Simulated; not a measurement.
The cell whose phonons are given is a generated cell of Pt: the first start was made by placing the elements on the sites of a structure type, and the end was not matched to a known phase here, so it may be hypothetical. Known forms of Pt include space group No. 225.

Phonons of a relaxed structure of Pt by density-functional perturbation theory (low response-accuracy setting, no LO–TO term) at the zone centre. Level of theory: r2SCAN (plane waves to 500 eV, PAW, scalar-relativistic). Γ-centred k-mesh 16×16×16, Fermi–Dirac smearing 0.05 eV. The values are rounded to 5 cm⁻¹; in metals and narrow-gap cells they move by 10 % and more with mesh and smearing.

```cif
data_Pt6
_chemical_formula_sum 'Pt6'
_space_group_name_H-M_alt 'R-3m :H'
_space_group_IT_number 166
_space_group_name_Hall '-R 3 2"'
_cell_length_a 2.71933
_cell_length_b 2.71933
_cell_length_c 14.88794
_cell_angle_alpha 90.000
_cell_angle_beta 90.000
_cell_angle_gamma 120.000
loop_
_atom_site_label
_atom_site_type_symbol
_atom_site_symmetry_multiplicity
_atom_site_Wyckoff_symbol
_atom_site_fract_x
_atom_site_fract_y
_atom_site_fract_z
_atom_site_occupancy
Pt1 Pt 6 c 0.00000 0.00000 0.08715 1
```
(The calculation used a cell of 2 atoms; values per cell refer to that cell.)

Space group R-3m (No. 166).

### Question
Is this structure dynamically stable at those wavevectors?

### Answer
No instability shows at these points (nothing beyond 15i cm⁻¹, the threshold used here). Other wavevectors were not sampled, so this does not prove stability.

### Question
Give the phonon wavenumbers.

### Answer
```json
[
 {"q": "Γ", "wavenumbers (cm⁻¹; i marks imaginary)": "0 (×3), 25 (×2), 190"}
]
```

No spin polarisation in the result.
